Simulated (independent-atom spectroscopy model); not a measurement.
## HoZn: photoelectron survey

Material: HoZn, density 8.563 g/cm³ (from a cell in the Crystallography Open Database). Simulated without chemical shifts from Dirac-Slater cross sections, dipole angular factors and TPP-2M paths; analyser transmission is flat. The TPP-2M gap parameter is set to 0, which shortens the paths if the solid is an insulator. At this photon energy non-dipole terms are ignored and TPP-2M is extrapolated. Listed are full shells bound by more than 14 eV, with kinetic energy above 150 eV and area above 1 % of the strongest (a doublet is listed only if both partners pass the cuts on binding and kinetic energy, and then whole if its stronger partner passes 1 %); Auger lines and the 2s levels of N, O and F are left out, and shallow levels are bands in real solids.

Conditions: photon energy 5414.7 eV, 54.7° between source and analyser.

```
binding energy (eV)  assignment  relative intensity
               24.1    Ho 5p3/2                 3.7
               30.8    Ho 5p1/2                 2.2
               49.3       Ho 5s                 2.5
               88.6    Zn 3p3/2                 4.5
               91.4    Zn 3p1/2                 2.4
              139.8       Zn 3s                 6.1
              160.0       Ho 4d                34.3
              308.2    Ho 4p3/2                28.3
              343.5    Ho 4p1/2                15.7
              432.4       Ho 4s                14.0
             1021.8    Zn 2p3/2                31.4
             1044.9    Zn 2p1/2                16.9
             1196.2       Zn 2s                34.6
             1351.0    Ho 3d5/2                91.2
             1392.0    Ho 3d3/2                66.2
             1741.0    Ho 3p3/2               100.0
             1923.0    Ho 3p1/2                51.9
             2128.0       Ho 3s                38.3
```

Question: How do the shares of the listed intensity compare with the atomic fractions?

Answer: Ho: 82.4 % of the intensity, 50.0 % of the atoms; Zn: 17.6 % of the intensity, 50.0 % of the atoms. Subshell cross sections and mean free paths differ from peak to peak.
